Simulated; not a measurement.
An input:

Input:
```yaml
crystal:
  lattice:
    - [7.8419534184, 0.0, 0.0]
    - [-3.9209767092, 6.7913308756, 0.0]
    - [0.0, 0.0, 4.3000964353]
  atoms:
    - { symbol: La, position: [0.5857582299, 0.0, 0.5] }
    - { symbol: La, position: [0.4142417701, 0.4142417701, 0.5] }
    - { symbol: La, position: [0.0, 0.5857582299, 0.5] }
    - { symbol: In, position: [0.0, 0.2455252086, 0.0] }
    - { symbol: In, position: [0.2455252086, 0.0, 0.0] }
    - { symbol: In, position: [0.7544747914, 0.7544747914, 0.0] }
    - { symbol: Au, position: [0.6666666667, 0.3333333333, 0.0] }
    - { symbol: Au, position: [0.3333333333, 0.6666666667, 0.0] }
    - { symbol: Au, position: [0.0, 0.0, 0.5] }
kpoints:
  mp_grid: { grid: [6, 6, 10] }
hamiltonian:
  xc: r2scan
  pseudopotentials: { kind: paw }
scf:
  occupations: { method: gaussian, width: 0.1 }
relax:
  f_tol: 0.01
  max_steps: 60
  cell: { stress_tol: 0.008 }
output: { eigenvalues: true }
```

Problem. How many symmetry operations and irreducible k-points will the run report?

Solution. 12 operations, 42 of 360 k-points.

Problem. With a cutoff of 500 eV, how many plane waves at Γ?

Solution. 5805.

It took roughly 8 core-minutes on shared server cores.

Space group P-62m. The first step of the workflow began from a Materials Project structure, measured or hypothetical; the Crystallography Open Database files this formula in space group No. 189, but the cells were not matched. Whether it is the stable phase at ambient conditions was not checked. The cell was relaxed with r²SCAN under the symmetry of its start; its stability against distortions is not shown here. Spin–orbit coupling is left out wherever it is not named.

Potentials: the later of the program's two PAW sets.

The program is a plane-wave DFT code.
